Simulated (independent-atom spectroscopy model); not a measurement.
**X-ray reflectivity of AlAs / Si**

Calculated: specular X-ray reflectivity by Parratt recursion with Névot-Croce roughness and Henke factors; no beam divergence or background; θ is the grazing angle of incidence, not 2θ. Photon energy 8047.8 eV; layers from the top.

| layer | density (g/cm³) | thickness (nm) | roughness of its top (nm) |
| --- | --- | --- | --- |
| AlAs | 3.34 | 7.91 | 0.31 |
| Si | 2.33 | substrate | 0.58 |

(θ (°), log₁₀ R): (0.100, -0.01), (0.150, -0.02), (0.200, -0.04), (0.250, -0.57), (0.300, -0.99), (0.350, -1.33), (0.400, -1.66), (0.450, -1.98), (0.500, -2.31), (0.550, -2.62), (0.600, -2.86), (0.650, -2.99), (0.700, -3.04), (0.750, -3.08), (0.800, -3.13), (0.850, -3.21), (0.900, -3.33), (0.950, -3.47), (1.000, -3.64), (1.050, -3.82), (1.100, -3.98), (1.150, -4.09), (1.200, -4.14), (1.250, -4.15), (1.300, -4.16), (1.350, -4.19), (1.400, -4.24), (1.450, -4.32), (1.500, -4.43), (1.550, -4.55), (1.600, -4.67), (1.650, -4.78), (1.700, -4.86), (1.750, -4.90), (1.800, -4.92), (1.850, -4.94), (1.900, -4.97), (1.950, -5.02), (2.000, -5.08), (2.050, -5.16), (2.100, -5.26), (2.150, -5.35), (2.200, -5.43), (2.250, -5.49), (2.300, -5.54), (2.350, -5.57), (2.400, -5.61), (2.450, -5.64), (2.500, -5.69), (2.550, -5.75), (2.600, -5.81), (2.650, -5.89), (2.700, -5.96), (2.750, -6.03), (2.800, -6.08), (2.850, -6.13), (2.900, -6.18), (2.950, -6.22), (3.000, -6.26), (3.050, -6.31)

The reflectivity stays below one half from 0.25° on. Away from its ends the grid shows no minima deeper than 0.02 in log₁₀ R, and log₁₀ R is -6.3 at 3.05°.
